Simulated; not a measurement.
MgO (CsCl type, Pm-3m) at seven volumes, plane-wave PAW HSE06, scaled uniformly. One row is withheld.

| V (Å³/atom) | P (GPa) | gap on the k-mesh (eV) |
|---|---|---|
| 8.176 | 18.19 | 5.29 |
| 8.446 | 11.17 | 4.92 |
| 8.715 | ? | ? |
| 8.985 | -0.01 | 4.24 |
| 9.254 | -4.45 | 3.94 |
| 9.524 | -8.27 | 3.66 |
| 9.793 | -11.55 | 3.39 |

Q: Fit the shown pressures and predict the withheld one.

A: P = (3/2)B₀(x^(7/2) − x^(5/2))[1 + (3/4)(B′ − 4)(x − 1)] with x = (V₀/V)^(2/3). Least squares on the six rows gives V₀ = 8.984 Å³/atom, B₀ = 159 GPa, B′ = 4.04. At V = 8.715, x = 1.0205 and P = 5.14 GPa. The run itself gave 5.15 GPa.

Q: Do the same for the gap.

A: A parabola in y = ln(V/V₀) gives E_g = 4.24 + (-10.5)y + (7)y² eV; at y = -0.0304 that is 4.57 eV. The run gave 4.57 eV.

This is a known high-pressure phase of the composition, computed here without temperature and at pressures far below those at which it is stable. Symmetry was held in the HSE06 relaxation; whether a distortion lowers the energy is not shown.

Potentials: the later of the program's two PAW sets.
